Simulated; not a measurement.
Here is the system:

NaYS2:
```cif
data_Na3S6Y3
_chemical_formula_sum 'Na3 Y3 S6'
_space_group_name_H-M_alt 'R-3m :H'
_space_group_IT_number 166
_space_group_name_Hall '-R 3 2"'
_cell_length_a 3.93579
_cell_length_b 3.93579
_cell_length_c 19.75574
_cell_angle_alpha 90.000
_cell_angle_beta 90.000
_cell_angle_gamma 120.000
loop_
_atom_site_label
_atom_site_type_symbol
_atom_site_symmetry_multiplicity
_atom_site_Wyckoff_symbol
_atom_site_fract_x
_atom_site_fract_y
_atom_site_fract_z
_atom_site_occupancy
Na1 Na 3 a 0.00000 0.00000 0.00000 1
Y1 Y 3 b 0.00000 0.00000 0.50000 1
S1 S 6 c 0.00000 0.00000 0.24259 1
```
(The calculation used a cell of 4 atoms; values per cell refer to that cell.)

This is the PBEsol-relaxed structure.

Q: All from PBEsol in a plane-wave PAW code, unless another level is named. Estimate the Bader charges.

A: Na +0.85, Y +1.91, S -1.38 e.

Q: And the Born charges (a third of the trace)?

A: Na +1.25, Y +3.47, S -2.36 e.

Q: And the electronic dielectric constant ε∞ (DFPT)?

A: 5.85 (xx = yy), 4.44 (zz).

The first step of the workflow began from a Materials Project structure, measured or hypothetical; the Crystallography Open Database files this formula in space group No. 166, but the cells were not matched. Whether it is the stable phase at ambient conditions was not checked. The PBEsol relaxation kept the symmetry of its start; its stability against distortions is not shown here. No spin polarisation was allowed. Scalar-relativistic: spin–orbit coupling is off unless named, which matters more the heavier the elements.

Potentials: the later of the program's two PAW sets.
